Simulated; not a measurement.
Task: Name crystals whose computed values (the unnamed program at the PBE level (PAW)) fall in these windows: electron conductivity mass (mₑ) 0.37 to 0.49; gap (eV) 0.51 to 0.65; B₀ by P(V) fit (GPa) 140 to 180.

Result: 

```json
[
 {"crystal": "Zr2SN2, P-3m1 (Zr on 2d, S on 1a, N on 2d)", "electron conductivity mass (mₑ)": "0.43", "gap (eV)": "0.60", "B₀ by P(V) fit (GPa)": "156"}
]
```
Others may fit too.

Standing as an ambient phase not checked: Zr2SN2, P-3m1 (Zr on 2d, S on 1a, N on 2d). The cell was relaxed under the symmetry of its start. Rows with no word on spin ran without spin polarisation. Spin–orbit coupling is left out wherever it is not named.

Potentials: the later of the program's two PAW sets.
